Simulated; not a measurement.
How far is this SrMg from the hull?

These are results of an electronic-structure code, DFT PBE, scalar-relativistic, plane waves, PAW, not measurements. All cells share a 420 eV cutoff and Γ-centred k meshes spaced at most about 0.3 Å⁻¹ (about 0.25 or finer for metals, 2π included). No spin polarisation.

The zero of energy is the elements' standard structures at the same level; no fitted shifts are applied.

These are static total energies at zero pressure.

The competitors are the elements and 8 reference phases of this chemical system (from databases or known types: Sr2Mg, Sr2Mg17, Sr3Mg, Sr5Mg, Sr6Mg23, SrMg, SrMg2, SrMg5), relaxed at the same level; some compounds that the Crystallography Open Database lists (Sr9Mg38, SrMg4) aren't among them, so the margin is a lower bound.

The candidate was reached from: NaIn type (Fd-3m).

Space group Fd-3m:1 (No. 227). a = 8.193 Å, b = 8.193 Å, c = 8.193 Å, α = 90.00°, β = 90.00°, γ = 90.00°
```
atom  site  symmetry       x       y       z
  Sr    8b      -43m  0.0000  0.0000  0.5000
  Mg    8a      -43m  0.5000  0.0000  0.5000
```

The lowest competing mixture at this composition:

```tsv
phase	space group	source	share of atoms	ΔE_f (eV/atom)
Sr	-	element	0.2500	0.000
SrMg2	P6_3/mmc (No. 194)	Materials Project	0.7500	-0.108
```

Problem. What are the hull's energy here, the candidate's formation energy and its margin?

Solution. The hull lies at -0.081 eV/atom, the weighted sum of the last column. The candidate has 0.034 eV/atom, which is at least 115 meV/atom above it (114 meV/atom from unrounded values). The candidate matches no cell in the subsets of the Crystallography Open Database and the Materials Project at hand. Checks: no imaginary mode at Γ (other wave vectors untested). 
